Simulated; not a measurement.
BaO:
```cif
data_BaO
_chemical_formula_sum 'Ba1 O1'
_space_group_name_H-M_alt 'P 1'
_space_group_IT_number 1
_cell_length_a 3.91998
_cell_length_b 3.91998
_cell_length_c 3.91998
_cell_angle_alpha 60.000
_cell_angle_beta 60.000
_cell_angle_gamma 60.000
loop_
_space_group_symop_operation_xyz
  'x, y, z'
loop_
_atom_site_label
_atom_site_type_symbol
_atom_site_fract_x
_atom_site_fract_y
_atom_site_fract_z
_atom_site_occupancy
Ba1 Ba 0.00000 0.00000 0.00000 1
O1 O 0.50000 0.50000 0.50000 1
```

Relaxed with r²SCAN.

Problem. Tabulate the valence density and the electron localisation function along the shortest Ba–O contact (2.77 Å), the unnamed program at the r²SCAN level (PAW).

Solution. 

```
distance from Ba (Å)  density (e/Å³)   ELF
--------------------  --------------  ----
0.28                            0.62  0.00
0.42                            0.91  0.14
0.55                            1.24  0.57
0.69                            1.36  0.80
0.83                            1.19  0.85
0.97                            0.86  0.82
1.11                            0.54  0.68
1.25                            0.33  0.36
1.39                            0.22  0.13
1.52                            0.20  0.10
1.66                            0.25  0.25
1.80                            0.39  0.54
1.94                            0.67  0.74
2.08                            1.23  0.81
2.22                            2.32  0.81
2.36                            4.10  0.75
2.49                            6.21  0.58
```

The density is the valence pseudo-density with augmentation charge, so density and ELF within about 1 Å of a nucleus are not all-electron values.

Space group Fm-3m (rock salt). The r²SCAN relaxation kept the symmetry of its start. Scalar-relativistic: spin–orbit coupling is off unless named, which matters more the heavier the elements.

Potentials: the earlier of the program's two PAW sets. The files were generated under PBE; for other functionals the program regenerates the frozen cores, and for LDA and PBEsol the local potential too.
